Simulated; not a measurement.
TaSi₂ in space group P6_222 (No. 180; Ta on 3c, Si on 6i) at seven volumes, r²SCAN in a plane-wave PAW code, shape and atoms relaxed at each. One row is withheld.

```csv
V (Å³/atom),P (GPa)
13.112,22.45
13.544,13.75
13.977,?
14.409,0.00
14.841,-5.39
15.273,-9.96
15.706,-13.83
```

Problem. Fit the shown pressures and predict the withheld one.

Solution. P = (3/2)B₀(x^(7/2) − x^(5/2))[1 + (3/4)(B′ − 4)(x − 1)] with x = (V₀/V)^(2/3). Least squares on the six rows gives V₀ = 14.409 Å³/atom, B₀ = 194 GPa, B′ = 4.37. At V = 13.977, x = 1.0205 and P = 6.31 GPa. The run itself gave 6.33 GPa.

Symmetry was held in the r²SCAN relaxation. The run is not spin-polarised. Spin–orbit coupling is left out wherever it is not named.

Potentials: the later of the program's two PAW sets.
